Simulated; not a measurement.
A decomposition energy, worked out: InGa3N4

Theory: DFT PBE, scalar-relativistic, plane waves, PAW. Settings: cutoff 420 eV, Γ-centred meshes spaced at most about 0.3 Å⁻¹, and about 0.25 Å⁻¹ or finer for metals (2π included), Gaussian smearing. No spin polarisation.

Energies over the elements count from the elements' standard structures at the same level (N₂ as a molecule), with no fitted energy shifts.

Temperature and zero-point effects are left out.

A trial structure of InGa3N4 (reached from: In and Ga ordered on rock salt sites; relaxed: space group P4/mmm (No. 123), a = 3.126 Å, c = 8.760 Å) has a formation energy of 0.174 eV/atom. At its composition the lowest mixture among the elements and 7 reference phases computed alike (others may be missing) consists of these:

| phase | source | ΔE_f (eV/atom) |
| --- | --- | --- |
| In (solid) | element | -0.002 |
| N2 (gas) | element | 0.000 |
| GaN (P6_3mc) | Materials Project | -0.443 |

The lowest database cell of In (-0.002) lies slightly below the reference, hence the non-zero entry.

Problem. Write the balanced decomposition and find its energy per atom, per formula unit and per mole of formula units.

Solution. Balancing In, Ga and N gives 2 InGa3N4 → 2 In + N2 + 6 GaN. The left side holds 16 atoms, and the products take 2/16 (In), 2/16 (N2) and 12/16 (GaN) of them. The mixture therefore lies at 2/16 × (-0.002) + 2/16 × (0.000) + 12/16 × (-0.443) = -0.333 eV/atom. The reaction energy is -0.333 − (0.174) = -0.507 eV/atom. Times 8 atoms that is -4.056 eV per InGa3N4, and times 96.485 it is -391 kJ per mole of InGa3N4. Decomposition is downhill, so the trial structure is unstable against this mixture. Entropy of the gas would favour the products further at finite temperature.
